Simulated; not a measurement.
In PBEsol (plane waves, PAW), MoP in the hexagonal phase (P-6m2; Mo on 1a, P on 1d) relaxes to a = 3.207 Å, c = 3.174 Å. P has 6 nearest neighbours from 2.44 Å (trigonal prismatic). Its formation energy from the elements is -0.76 eV/atom, with no fitted shifts.

Electronic character: metallic (no gap). Gap from PBEsol with spin–orbit coupling: none (metallic).

An equation-of-state fit gives a bulk modulus of 233 GPa. The relaxed-ion elastic constants in GPa are C11 = 364, C12 = 133, C13 = 168, C33 = 515, C44 = 184. The elastic constants imply a Debye temperature near 602 K. The highest mode at Γ lies at 410 cm⁻¹.

The PBEsol relaxation kept the symmetry of its start; of distortions, only those at the zone centre were tested. No spin polarisation was allowed. As this level gives no gap, shear constants depend on the k-mesh and smearing (Fermi–Dirac, 0.1 eV here). As this level gives no gap, phonon frequencies hold no LO–TO term and depend on the k-mesh and smearing (Fermi–Dirac, 0.1 eV here). The references are the lowest solids computed at this level, not always the standard phases. Spin–orbit coupling is left out wherever it is not named.

Potentials: the earlier of the program's two PAW sets. The files were generated under PBE; for other functionals the program regenerates the frozen cores, and for LDA and PBEsol the local potential too.
